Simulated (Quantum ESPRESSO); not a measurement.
Field gradients of K2MgH4 from a PBE PAW density (pw.x of a modified build of Quantum ESPRESSO, JTH datasets) with the all-electron reconstruction of Petrilli and co-workers. The input of pw.x:

```
&CONTROL
  calculation = 'scf'
  prefix = 'x'
  pseudo_dir = './pseudo'
  outdir = './out'
  tprnfor = .true.
/
&SYSTEM
  ibrav = 0
  nat = 7
  ntyp = 3
  ecutwfc = 60
  ecutrho = 240
  occupations = 'fixed'
  nbnd = 20
/
&ELECTRONS
  conv_thr = 1e-11
/
ATOMIC_SPECIES
Mg 24.305 Mg.GGA_PBE-JTH.UPF
K 39.098 K.GGA_PBE-JTH.UPF
H 1.008 H.GGA_PBE-JTH.UPF
CELL_PARAMETERS angstrom
   -2.018050000000     2.018050000000     6.796050000000
    2.018050000000    -2.018050000000     6.796050000000
    2.018050000000     2.018050000000    -6.796050000000
ATOMIC_POSITIONS crystal
Mg     0.000000000000     0.000000000000     0.000000000000
K      0.355797591500     0.355797591500     0.000000000000
K      0.644202408500     0.644202408500     0.000000000000
H      0.148199139600     0.148199139600     0.000000000000
H      0.851800860400     0.851800860400     0.000000000000
H      0.500000000000     0.000000000000     0.500000000000
H      0.000000000000     0.500000000000     0.500000000000
K_POINTS automatic
8 8 8 0 0 0
```
The cell was made here from an entry of the Crystallography Open Database (unchecked): atoms relaxed with PBE in the measured cell (PBE without dispersion, pw.x of Quantum ESPRESSO, symmetry kept).  Stability against distortions was not tested.

Vzz is the sum of three terms, each taken along its main axis: the smooth valence density, the ions (nucleus and frozen core) with the augmentation charges of all other spheres, and the all-electron minus smooth density in the atom's own sphere. The split hangs on the datasets.  Cores are frozen. Against all-electron runs on small test molecules, this scheme's |Vzz| missed by −3 to +1 % on H. Mg had no test against all-electron runs.

```csv
site,smooth valence density,ions and other spheres,own sphere,Vzz (a.u.)
Mg (atom 1),0.017,-0.022,[?],[?]
"H1 (atoms 4, 5)",-0.036,0.060,[?],[?]
"H2 (atoms 6, 7)",-0.052,0.101,[?],[?]
```

### Question
Some entries are withheld; supply them.

### Answer

- Mg (atom 1), own sphere: -0.057
- Mg (atom 1), Vzz (a.u.): -0.062
- H1 (atoms 4, 5), own sphere: 0.000
- H1 (atoms 4, 5), Vzz (a.u.): 0.025
- H2 (atoms 6, 7), own sphere: 0.000
- H2 (atoms 6, 7), Vzz (a.u.): 0.048
